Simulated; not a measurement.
Relaxed TiPbO$_{3}$ (cubic perovskite):

```xyz
5
Lattice="3.9195 0.0000 0.0000 0.0000 3.9195 0.0000 0.0000 0.0000 3.9195" Properties=species:S:1:pos:R:3 pbc="T T T"
Pb     0.0000     0.0000     0.0000
Ti     1.9598     1.9598     1.9598
O      0.0000     1.9598     1.9598
O      1.9598     1.9598     0.0000
O      1.9598     0.0000     1.9598
```

In each cell atom 5 (O, nearest neighbour Ti at 1.960 Å; its periodic images, 3.9 Å or more away, move with it) moves by s·(1.000, 0.000, 0.000) (along Cartesian x), the rest being held.

The numbers are results of PBEsol (plane waves to 420 eV, PAW, scalar-relativistic), not measurements. k mesh 7×7×7 (Γ-centred), Fermi-Dirac smearing 0.05 eV. Energies are smeared free energies. Spin-orbit coupling is left out, though Pb is heavy. The PAW data are the program's earlier set. This is a high-temperature form of TiPbO3. TiPbO3 is run without spin polarisation. TiPbO3 was relaxed with its symmetry unable to fall. ΔE is measured from the undisplaced structure.

```json
[
 {"s (Å)": "-0.590", "ΔE (meV/cell)": "695"},
 {"s (Å)": "-0.472", "ΔE (meV/cell)": "418"},
 {"s (Å)": "-0.354", "ΔE (meV/cell)": "222"},
 {"s (Å)": "-0.236", "ΔE (meV/cell)": "94"},
 {"s (Å)": "-0.118", "ΔE (meV/cell)": "22"},
 {"s (Å)": "0.000", "ΔE (meV/cell)": "0"},
 {"s (Å)": "0.118", "ΔE (meV/cell)": "22"},
 {"s (Å)": "0.236", "ΔE (meV/cell)": "94"},
 {"s (Å)": "0.354", "ΔE (meV/cell)": "222"},
 {"s (Å)": "0.472", "ΔE (meV/cell)": "418"},
 {"s (Å)": "0.590", "ΔE (meV/cell)": "695"}
]
```

Task: What force constant k = d²E/ds² at s = 0 does the table give?

Result: 3.2 eV/Å². It is the second difference of the nearest points, corrected with the next pair.

Task: With k = 3.19 eV/Å² from the forces, is the well harmonic out to s = 0.590 Å?

Result: ½ks² = 556 meV/cell against the computed 695 meV/cell, so the well is stiffer than harmonic there.

(A displaced cell: forces are minus the slopes of the energy, force constants its curvatures, and phonons follow from these.)
